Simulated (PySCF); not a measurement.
A molecule has these computed properties:

| Quantity | Result |
|---|---|
| highest occupied level (B3LYP/def2-TZVPD, PySCF; gas phase, geometry PBE0-D3(BJ)/def2-SVP) | -14.05 eV |
| orbital gap (PBE/def2-TZVPD, PySCF; gas phase, geometry B3LYP-D3(BJ)/def2-SVP) | 3.52 eV |
| orbital gap (B3LYP/def2-TZVPD, PySCF; gas phase, geometry PBE0-D3(BJ)/def2-SVP) | 5.10 eV |
| highest occupied level (ωB97X/def2-TZVPD, PySCF; gas phase, geometry B3LYP-D3(BJ)/def2-SVP) | -16.66 eV |
| orbital gap (ωB97X/def2-TZVPD, PySCF; gas phase, geometry B3LYP-D3(BJ)/def2-SVP) | 10.13 eV |
| highest occupied level (PBE/def2-TZVPD, PySCF; gas phase, geometry B3LYP-D3(BJ)/def2-SVP) | -12.97 eV |

Problem. To which candidate do these values belong?
(A) HCl2OZr+ (SMILES [OH][Zr+]([Cl])[Cl])
(B) O2Zr (SMILES [O]=[Zr]=[O])
(C) CClF (SMILES F[C]Cl)
(D) F3Zr+ (SMILES [F][Zr+]([F])[F])

Solution. A, HCl2OZr+ (SMILES [OH][Zr+]([Cl])[Cl]). The others differ: F3Zr+ (SMILES [F][Zr+]([F])[F]) has orbital gap 5.79 eV (PBE/def2-TZVPD, PySCF; gas phase, geometry B3LYP-D3(BJ)/def2-TZVP) and highest occupied level -16.24 eV (PBE/def2-TZVPD, PySCF; gas phase, geometry B3LYP-D3(BJ)/def2-TZVP); O2Zr (SMILES [O]=[Zr]=[O]) has highest occupied level -5.38 eV (PBE/def2-TZVPD, PySCF; gas phase, geometry B3LYP-D3(BJ)/def2-TZVP) and orbital gap 1.75 eV (PBE/def2-TZVPD, PySCF; gas phase, geometry B3LYP-D3(BJ)/def2-TZVP); CClF (SMILES F[C]Cl) has highest occupied level -6.69 eV (PBE/def2-TZVPD, PySCF; gas phase, geometry ωB97X-D3(BJ)/def2-TZVP) and orbital gap 2.58 eV (PBE/def2-TZVPD, PySCF; gas phase, geometry ωB97X-D3(BJ)/def2-TZVP).
